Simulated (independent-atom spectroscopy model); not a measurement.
Simulated ion backscattering from a thin film (Rutherford cross sections with L'Ecuyer screening, mean atomic weights, no energy loss or resonances); ideal resolution, and atoms about as light as the ion give no peak. Conditions: 2 MeV ⁴He ions, scattering angle 170°.

Q: Which composition gives this spectrum?

```
energy (keV)  relative intensity
         147                0.22
         725                24.4
        1497               100.0
        1525                83.7
```

In this model the signal per atom, relative to the largest, is 0.00523 for the peak at 147, 0.0728 for the peak at 725, 0.797 for the peak at 1497, 1.00 for the peak at 1525.

A. Li₂MnNiO₄
B. LiMnNiO₄
C. LiMn₃Ni₂O₈
D. Li₅Mn₃Ni₂O₁₀

A: C. Assignments: 147 Li, 725 O, 1497 Mn, 1525 Ni. Intensity over signal per atom gives Li 0.22/0.00523 ≈ 42, O 24.4/0.0728 ≈ 330, Mn 100.0/0.797 ≈ 130, Ni 83.7/1.00 ≈ 84, in the ratio 1 : 8 : 3 : 2.
